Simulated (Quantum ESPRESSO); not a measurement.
```
PbF2
1.0
    6.02406     0.00000     0.00000
    0.00000     3.00205     3.01128
    0.00000    -3.00205     3.01128
Pb F
2 4
Cartesian
  3.01203   0.00000   5.88694
  0.00000   0.00000   2.87566
  4.60702   1.54588   4.31300
  1.41704  -1.54588   4.31300
  4.42907  -1.45617   4.31300
  1.59499   1.45617   4.31300
```
The cell comes from the Materials Project (a computed structure). It is PbF2 in Aea2; whether this form has been observed was not checked. Stability against distortions was not tested.

A lattice sum over point charges, one formal value an element (Pb +2, F -1), with no Sternheimer factor, costs far less than a self-consistent run. Taken along the main axis of each site's self-consistent tensor, it gives:

```csv
site,"V along that axis, point charges (a.u.)"
"Pb (atoms 1, 2)",0.001
"F (atoms 3, 4, 5, 6)",-0.009
```

How do the values of a PBE PAW density (pw.x of a modified build of Quantum ESPRESSO, JTH datasets) with the all-electron reconstruction of Petrilli and co-workers compare?


```json
[
 {"site": "Pb", "Vzz, PAW (a.u.)": "0.183", "PAW over point charges": "–"},
 {"site": "F", "Vzz, PAW (a.u.)": "-0.103", "PAW over point charges": "11"}
]
```
  Cores are frozen. Against all-electron runs on small test molecules, this scheme's |Vzz| missed by −6 to +4 % (−29 % in KF) on F. Pb had no test against all-electron runs. Spin–orbit coupling is left out, a limit on Pb.
